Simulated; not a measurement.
## rocksalt-structured CmSe

Computed with an electronic-structure code (plane waves, PAW, 420 eV cutoff): PBEsol, scalar-relativistic, collinear spin, 10×10×10 k-mesh, Gaussian smearing of 0.05 eV; PAW files: the program's generated set soft_2.

```cif
data_structure
_symmetry_space_group_name_H-M 'P 1'
_symmetry_Int_Tables_number 1
_cell_length_a 4.0748
_cell_length_b 4.0748
_cell_length_c 4.0748
_cell_angle_alpha 60.000
_cell_angle_beta 60.000
_cell_angle_gamma 60.000
_cell_volume 47.84
loop_
_atom_site_label
_atom_site_type_symbol
_atom_site_fract_x
_atom_site_fract_y
_atom_site_fract_z
_atom_site_occupancy
Cm1 Cm 0.50000 0.50000 0.50000 1
Se1 Se 0.00000 0.00000 0.00000 1
```

The cell was built from a prototype; rock salt is the usual structure of such lanthanide and actinide compounds.

Magnetic state: ferromagnetic, site spin moments Cm 6.39 μB.

Path: Γ–X–U | K–Γ–L–W–X, with Γ = (0.000, 0.000, 0.000), X = (0.500, 0.000, 0.500), U = (0.625, 0.250, 0.625), K = (0.375, 0.375, 0.750), L = (0.500, 0.500, 0.500), W = (0.500, 0.250, 0.750) in reciprocal vectors of the calculation's cell.

Task: Is it a metal or an insulator, and if it has a gap, where are the band edges on this path?

Result: A metal: bands cross the Fermi level.

Bands as a text map, energy in eV from the Fermi level (dashes), each leg drawn with the same width, + spin up, o spin down, # both:
```
  4.86 |  o   ++++++####   +       ooo   o #o       ++++
  4.57 |    o +++++o  ooo   o       +   oo# +++++++##+++
  4.29 |  +  +     ++#ooo o +        +ooo   +++++++ +   
  4.00 |          o o+   o  +     o#   oo+   o    o+ o  
  3.71 |       ooo  + ++ o o       + o ooo ++      +  oo
  3.43 |   o+ o    # ++++ o  o        #++##   ooooo +   
  3.14 | o   o    # +     #  o    o o +++ o  +    +oo   
  2.86 |    o ooo# +     # #     o+  #  ++ oo   o    #oo
  2.57 |  o#o +++ +        oo+    + o +  ++ oo###+++  ++
  2.29 | +o  ++ ++        +oo+o oo o                ++  
  2.00 |oo o+  +        o+++oo o +oo++    ++    +o    ++
  1.71 |o o+          oo    # ooo o        +++++  oo    
  1.43 |  +#oooooooooo     ++o#  # ++        +  +   oooo
  1.14 |+##       oooooo    +##+#o                ooo   
  0.86 |o#oooooooooooooooooo##oooo##oooooooooooooooooooo
  0.57 |+#oooooooooooooo#oooo#+++o#oooooooooooooo#oooooo
  0.29 |o               oo   +#o#+       ooooo  oo      
  0.00 |+#------------++o-oooo++-oooooooo----oooo-+-----
 -0.29 |  #          +                           o +    
 -0.57 |   o        +ooo                          o     
 -0.86 |+  +       +o          +                   o+   
 -1.14 | +  #     #o          + +                   o+  
 -1.43 |  +  oo o#           +   +                   oo 
 -1.71 | + ++++#++           +   +                    +#
 -2.00 |      +++ ++        ++    +                 ++++
 -2.29 |  +      +  ++++   ++     ++               + +  
 -2.57 |   +      ++    ++++       ++     +++++++++++   
 -2.86 |++++++++++++++++++++++++++++++++++++++++++++++++
        Γ      X      UK       Γ       L       W       X
```

Without a U the 5f levels of Cm lie too near the Fermi level, so their share of the states there, and what hangs on it, is overstated. These numbers lack spin–orbit coupling. The run wasn't fully tested for a lower electronic state. Site moments are of spin, integrated over atomic spheres. No antiparallel order was tried.

Run time: a run of the calculation behind this (2 atoms in its input, 2 SCF iterations) needed 7 s on 4 threads of Arm Neoverse V2. Command: `dft run input.yaml --threads 4 --pin off --max-ram 4096MiB --backend cpu --events-out ev --progress --plain --runs-dir out`. The host was shared with other jobs. The program was a development build.
